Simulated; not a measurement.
An input:

Input:
```yaml
crystal:
  lattice:
    - [4.5299461096, 0.0, 0.0]
    - [-2.2649730548, 3.9230484087, 0.0]
    - [0.0, 0.0, 6.3255880315]
  atoms:
    - { symbol: V, position: [0.0, 0.5, 0.3333333333] }
    - { symbol: V, position: [0.5, 0.0, 0.0] }
    - { symbol: V, position: [0.5, 0.5, 0.6666666667] }
    - { symbol: Si, position: [0.8374814335, 0.6749628671, 0.0] }
    - { symbol: Si, position: [0.1625185665, 0.8374814335, 0.6666666667] }
    - { symbol: Si, position: [0.3250371329, 0.1625185665, 0.3333333333] }
    - { symbol: Si, position: [0.1625185665, 0.3250371329, 0.0] }
    - { symbol: Si, position: [0.8374814335, 0.1625185665, 0.6666666667] }
    - { symbol: Si, position: [0.6749628671, 0.8374814335, 0.3333333333] }
kpoints:
  mp_grid: { grid: [11, 11, 7] }
  band_path:
    path:
      - [[0.0, 0.0, 0.0], [0.5, 0.0, 0.0], [0.3333333333, 0.3333333333, 0.0], [0.0, 0.0, 0.0], [0.0, 0.0, 0.5], [0.5, 0.0, 0.5], [0.3333333333, 0.3333333333, 0.5], [0.0, 0.0, 0.5]]  # Γ-M-K-Γ-A-L-H-A
      - [[0.5, 0.0, 0.5], [0.5, 0.0, 0.0]]  # L-M
      - [[0.3333333333, 0.3333333333, 0.5], [0.3333333333, 0.3333333333, 0.0]]  # H-K
    npoints: 12
hamiltonian:
  xc: r2scan
  pseudopotentials: { kind: paw }
scf:
  n_extra_bands: 18
  convergence: { dr2_threshold: 0.0000000001 }
  occupations: { method: gaussian, width: 0.05 }
checkpoint: { write: metal.run }
output:
  forces: true
  stress: true
  eigenvalues: true
  cutoff_correction: 700 eV
  dos:
    e_range: [-15.0, 12.0]
    de: 0.05
    nscf_kmesh: { grid: [16, 16, 10] }
    projected: { site_lists: { cell: [Si, V] } }
```

### Question
How many symmetry operations and irreducible k-points will the run report?

### Answer
12 operations, 64 of 847 k-points.

### Question
With a cutoff of 500 eV, how many plane waves at Γ?

### Answer
2861.

It took very roughly 6 core-minutes on shared server cores.

Space group P6_422. The first step of the workflow began from a Materials Project structure, measured or hypothetical; the Crystallography Open Database files this formula in space group No. 181, but the cells were not matched. Whether it is the stable phase at ambient conditions was not checked. Symmetry was held in the r²SCAN relaxation; whether a distortion lowers the energy is not shown. The run is not spin-polarised.

Potentials: the later of the program's two PAW sets.

The program is a plane-wave DFT code.
